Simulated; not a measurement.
MoSe₂:
Space group P6₃/mmc (No. 194); a = b = 3.2482 Å, c = 12.7419 Å, α = β = 90.00°, γ = 120.00°

```csv
atom,site,symmetry,x,y,z
Mo,2c,-6m2,0.3333,0.6667,0.2500
Se,4f,3m.,0.6667,0.3333,0.1199
```

Relaxed at zero pressure with plane-wave PAW LDA.

Problem. The volume is raised by 9 % and shape and atoms relax at that volume. What pressure results, and how do the axes share the change?

Solution. -1.7 GPa; a 0.5 %, b 0.5 %, c 7.8 %; the energy rises by 12 meV/atom.

Problem. Give the new structure.

Solution. 
Space group P6₃/mmc (No. 194); a = b = 3.266 Å, c = 13.738 Å, α = β = 90.00°, γ = 120.00°

```tsv
atom	site	symmetry	x	y	z
Mo	2c	-6m2	0.3333	0.6667	0.2500
Se	4f	3m.	0.6667	0.3333	0.1296
```

The phase is kept; no other phase was compared at this pressure.

Space group P6_3/mmc. The cell was relaxed with LDA under the symmetry of its start; phonons on a q-mesh show no instability. The run is not spin-polarised. A crystal of weakly bound layers computed without a dispersion correction: the cell and the soft elastic constants depend strongly on that.

Potentials: the earlier of the program's two PAW sets. The files were generated under PBE; for other functionals the program regenerates the frozen cores, and for LDA and PBEsol the local potential too.
